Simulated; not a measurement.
## YN (Fm-3m), a vibration from a frozen displacement

The calculation used DFT PBEsol, scalar-relativistic, plane waves, PAW. The runs took a 420 eV cutoff, a Γ-centred 12×12×12 mesh and Gaussian smearing (0.03 eV). No spin polarisation. Energies are free energies at this smearing, counted from the undisturbed cell; pressure is positive in compression.

Reference structure (as given, not relaxed at this level; it stands at -2.1 GPa):

```
Y N
1.0
     0.00000    2.43850    2.43850
     2.43850    0.00000    2.43850
     2.43850    2.43850    0.00000
Y N
1 1
Direct
  0.00000 0.00000 0.00000
  0.50000 0.50000 0.50000
```

Every N atom is moved by x along the Cartesian unit vector (0.000, 1.000, 0.000); the cell and all other atoms stay fixed. The cell's volume is 29.00 Å³; the moved atoms weigh 14.007 u together and the others 88.906 u. Some rows repeat others by symmetry and weren't run.

| x (Å) | ΔE (meV/cell) | total force on the moved atoms along the move (eV/Å) | pressure (GPa) |
| --- | --- | --- | --- |
| -0.2000 | 54.78 | 0.7489 | -0.3558 |
| -0.1750 | 38.14 | 0.5860 | -0.8337 |
| -0.1500 | 25.30 | 0.4447 | -1.2260 |
| -0.1250 | 15.73 | 0.3239 | -1.5386 |
| -0.1000 | 8.94 | 0.2230 | -1.7774 |
| -0.0750 | 4.42 | 0.1413 | -1.9484 |
| -0.0500 | 1.72 | 0.0779 | -2.0582 |
| -0.0250 | 0.38 | 0.0320 | -2.1146 |
| 0.0000 | 0.00 | 0.0000 | -2.1303 |
| 0.0250 | 0.38 | -0.0320 | -2.1146 |
| 0.0500 | 1.72 | -0.0779 | -2.0582 |
| 0.0750 | 4.42 | -0.1413 | -1.9484 |
| 0.1000 | 8.94 | -0.2230 | -1.7774 |
| 0.1250 | 15.73 | -0.3239 | -1.5386 |
| 0.1500 | 25.30 | -0.4447 | -1.2260 |
| 0.1750 | 38.14 | -0.5860 | -0.8337 |
| 0.2000 | 54.78 | -0.7489 | -0.3558 |

**Question.** What frequency belongs to this motion?

**Answer.** The force constant is k = −dF/dx = 1.280 eV/Å², from the parabola through x = -0.0250, 0 and 0.0250. In every cell the moved atoms swing against the rest, so the mass is μ = m₁m₂/(m₁ + m₂) = 12.101 u, and ν̃ = 521.5 cm⁻¹ × √(|k|/μ) = 170 cm⁻¹, at this cell's pressure of -2.1 GPa. To first order in x, and within 1 %, the force on every atom lies along the move and, within each of the two groups, in proportion to the atom's mass, so this is itself a mode at the zone centre of this cell, taken without macroscopic field (the transverse frequency in a polar insulator).

**Question.** How far does the harmonic law reach?

**Answer.** At x = -0.200 Å, kx²/2 = 25.60 meV against the computed 54.78 meV (+114.0 %): the well stiffens in this direction at large amplitude.

Cost: 9 of the runs behind this (PBEsol single point; inputs of 2 atoms) took 1.6 to 7.2 s of wall time each (median 5.2 s), on one thread of Arm Neoverse V1. Launch command: `dft run input.yaml --threads 1 --pin off --max-ram 2560MiB --backend cpu --events-out ev --progress --plain --runs-dir out`. The hosts were shared, and the program was a development build.
